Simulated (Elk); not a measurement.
## Core holes on La in LaTl

```xyz
4
Lattice="0.0000 3.9360 3.9360 3.9360 0.0000 3.9360 3.9360 3.9360 0.0000" Properties=species:S:1:pos:R:3 pbc="T T T"
La    0.0000    0.0000    0.0000
La    3.9360    3.9360    3.9360
Tl    1.9680    1.9680    1.9680
Tl    5.9040    5.9040    5.9040
```

The cell is entry 1523872 of the Crystallography Open Database, unrelaxed.

All numbers are PBEsol results (scalar-relativistic) from Elk 11.2.3 (with local patches), with a Γ-centred 6×6×6 k mesh, Fermi–Dirac smearing of 0.082 eV, R·Kmax = 7, lmax = 8, sphere radii La 3.05, Tl 3.05 bohr, no spin polarisation. Methods: all-electron APW+lo with Dirac cores.

Spin–orbit coupling is left out of the bands (the Dirac cores keep it), which matters for the heavy atoms. Elk's basis wasn't converged run by run.

Part or all of an electron is taken from a core state of atom 1 (La) and put into the lowest empty bands, so the cell stays neutral. The hole repeats at 5.6 Å and is shared by both spins, which makes its energy higher than that of a spin-polarised hole, most of all for deep s shells.

| hole | ground-state level below the Fermi level (eV) | ΔE per electron (eV) | level below the new Fermi level (eV) | valence charge drawn into the sphere (e) |
| --- | --- | --- | --- | --- |
| 0.50 in 4d5/2 | 96.04 | 97.37 | 98.05 | ? |

(1) What belongs in the row "0.50 in 4d5/2", column "valence charge drawn into the sphere (e)"?

Results:

(1) 0.504.

Of two timed runs behind this (inputs of 4 atoms), the shorter took 42 s of wall time and the longer 55 s, on one thread of Intel Xeon Platinum 8488C (Sapphire Rapids). Launch command: `OMP_NUM_THREADS=1 elk`. The hosts were shared with other jobs.
